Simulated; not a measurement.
Given:

BP:
```
BP
1.0
    0.00000     2.26821     2.26821
    2.26821     0.00000     2.26821
    2.26821     2.26821     0.00000
B P
1 1
Direct
  0.00000   0.00000   0.00000
  0.75000   0.75000   0.75000
```

This is the r²SCAN-relaxed structure.

All from the unnamed program at the r²SCAN level (PAW), unless another level is named. Predict the largest static χ(2) component.

21 pm/V.

What about the static dielectric constant ε0 (ions relaxed, cell fixed)?

8.83.

Space group F-43m (zinc blende). Symmetry was held in the r²SCAN relaxation; phonons on a q-mesh show no instability.

Potentials: the earlier of the program's two PAW sets. The files were generated under PBE; for other functionals the program regenerates the frozen cores, and for LDA and PBEsol the local potential too.
